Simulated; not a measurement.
FeS₂ in space group Pa-3 (No. 205; Fe on 4a, S on 8c) under volume change, LDA in a plane-wave PAW code, atoms relaxed in a fixed cubic cell at each volume.

```json
[
 {"V (Å³/atom)": "11.191", "E − E(relaxed) (meV/atom)": "73.0", "P (GPa)": "23.12", "gap on the k-mesh (eV)": "0.12"},
 {"V (Å³/atom)": "11.560", "E − E(relaxed) (meV/atom)": "[?]", "P (GPa)": "[?]", "gap on the k-mesh (eV)": "[?]"},
 {"V (Å³/atom)": "11.929", "E − E(relaxed) (meV/atom)": "7.2", "P (GPa)": "6.44", "gap on the k-mesh (eV)": "0.18"},
 {"V (Å³/atom)": "12.298", "E − E(relaxed) (meV/atom)": "0.0", "P (GPa)": "0.00", "gap on the k-mesh (eV)": "0.20"},
 {"V (Å³/atom)": "12.666", "E − E(relaxed) (meV/atom)": "6.4", "P (GPa)": "-5.43", "gap on the k-mesh (eV)": "0.21"},
 {"V (Å³/atom)": "13.035", "E − E(relaxed) (meV/atom)": "[?]", "P (GPa)": "[?]", "gap on the k-mesh (eV)": "[?]"},
 {"V (Å³/atom)": "13.404", "E − E(relaxed) (meV/atom)": "51.9", "P (GPa)": "-13.83", "gap on the k-mesh (eV)": "0.27"}
]
```

### Question
What belongs in the gaps?

### Answer

- 11.560, E − E(relaxed) (meV/atom): 30.5
- 11.560, P (GPa): 14.06
- 11.560, gap on the k-mesh (eV): 0.15
- 13.035, E − E(relaxed) (meV/atom): 24.3
- 13.035, P (GPa): -9.99
- 13.035, gap on the k-mesh (eV): 0.24

### Question
What does a third-order Birch–Murnaghan fit give for V₀, B₀ and B′?

### Answer
V₀ = 12.30 Å³/atom, B₀ = 196 GPa, B′ = 4.7.

Symmetry was held in the LDA relaxation; phonons on a q-mesh show no instability. No spin polarisation was allowed.

Potentials: the later of the program's two PAW sets.
